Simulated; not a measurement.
An input:

Input:
```yaml
crystal:
  lattice:
    - [3.6914182434, 0.0, 0.0]
    - [-1.8457091217, 3.1968619748, 0.0]
    - [0.0, 0.0, 6.0933546686]
  atoms:
    - { symbol: Zr, position: [0.0, 0.0, 0.0] }
    - { symbol: S, position: [0.6666666667, 0.3333333333, 0.7642687012] }
    - { symbol: S, position: [0.3333333333, 0.6666666667, 0.2357312988] }
kpoints:
  mp_grid: { grid: [9, 9, 5] }
hamiltonian:
  xc: r2scan
  pseudopotentials: { kind: paw }
scf:
  occupations: { method: gaussian, width: 0.01 }
relax:
  f_tol: 0.01
  max_steps: 60
  cell: { stress_tol: 0.008 }
output: { eigenvalues: true }
```

How many symmetry operations and irreducible k-points will the run report?

12 operations, 50 of 405 k-points.

With a cutoff of 500 eV, how many plane waves at Γ?

1811.

It took very roughly 25 core-seconds on shared server cores.

Space group P-3m1 (CdI2 type). Symmetry was held in the r²SCAN relaxation. No spin polarisation was allowed. A crystal of weakly bound layers computed without a dispersion correction: the cell and the soft elastic constants depend strongly on that.

Potentials: the later of the program's two PAW sets.

The program is a plane-wave DFT code.
